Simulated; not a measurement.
Data:

GeIr:
```cif
data_Ge4Ir4
_chemical_formula_sum 'Ge4 Ir4'
_space_group_name_H-M_alt 'Pnma'
_space_group_IT_number 62
_space_group_name_Hall '-P 2ac 2n'
_cell_length_a 5.57094
_cell_length_b 3.56929
_cell_length_c 6.28774
_cell_angle_alpha 90.000
_cell_angle_beta 90.000
_cell_angle_gamma 90.000
loop_
_atom_site_label
_atom_site_type_symbol
_atom_site_symmetry_multiplicity
_atom_site_Wyckoff_symbol
_atom_site_fract_x
_atom_site_fract_y
_atom_site_fract_z
_atom_site_occupancy
Ge1 Ge 4 c 0.19365 0.25000 0.42204 1
Ir1 Ir 4 c 0.00130 0.25000 0.79049 1
```

This is the r²SCAN-relaxed structure.

All from plane-wave PAW r²SCAN, unless another level is named. Give the electronic character.

metallic (no gap).

What about the density of states at the Fermi level?

0.55 states/eV per atom (mean over ±0.08 eV).

Give the formation energy from the elements (no fitted shifts).

-0.34 eV/atom.

The workflow started from a Materials Project entry (that database holds measured and hypothetical structures alike); the Crystallography Open Database files this formula in space group No. 62, but the cells were not matched. Its standing as an ambient phase is unchecked. The cell keeps a stress of up to 0.2 GPa. Symmetry was held in the r²SCAN relaxation; whether a distortion lowers the energy is not shown. The run is not spin-polarised. The references are the lowest solids computed at this level, not always the standard phases. Scalar-relativistic: spin–orbit coupling is off unless named, which matters more the heavier the elements.

Potentials: the later of the program's two PAW sets.
